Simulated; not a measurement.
**GdInCo4 with basis.ecutwfc, scf.n_extra_bands, hamiltonian.xc changed**

All numbers are calculated (PBE, collinear spin, no spin-orbit coupling; PAW set soft_2, 420 eV, k-mesh 8×8×8), not measured. These are the settings of the reference run.

Cell:

```
Co In Gd
1.0
     0.00000    3.54068    3.54068
     3.54068    0.00000    3.54068
     3.54068    3.54068    0.00000
Co In Gd
4 1 1
Direct
  0.12454 0.62515 0.62515
  0.62515 0.12454 0.62515
  0.62515 0.62515 0.12454
  0.62515 0.62515 0.62515
  0.00000 0.00000 0.00000
  0.25000 0.25000 0.25000
```

The reference run of this cell is solved again as a single point with these keys changed:

| key | reference run | changed run |
| --- | --- | --- |
| basis.ecutwfc | 420 | 500 eV |
| scf.n_extra_bands | not typed | 8 |
| hamiltonian.xc | pbe | revpbe |

**Question.** How does the changed run end?

**Answer.** 

```
               quantity  reference run  changed run
         pressure (GPa)            0.0          3.0
   largest force (eV/Å)           0.02         0.01
   gap on the mesh (eV)           0.00         0.00
moment of the cell (μB)          11.37        11.44
```

The Hamiltonian isn't the same, so energies aren't compared. It took 19 iterations.

Caveats: the reference run: Gd without a U keeps its half-filled shell, but its 4f levels lie too near the Fermi level; the reference run: open f or d shells may hold a state above the lowest; a single point, atoms not relaxed again.

Run times: of two timed runs behind this (inputs of 6 atoms), the shorter took 10 s of wall time and the longer 28 s, on 8 threads of Arm Neoverse V2. Of these: PBE cell relaxation, 28 s. Launch command: `dft run input.yaml --threads 8 --pin off --max-ram 14336MiB --backend cpu --events-out ev --progress --plain --runs-dir out`. The hosts were shared with other jobs. The program was a development build.
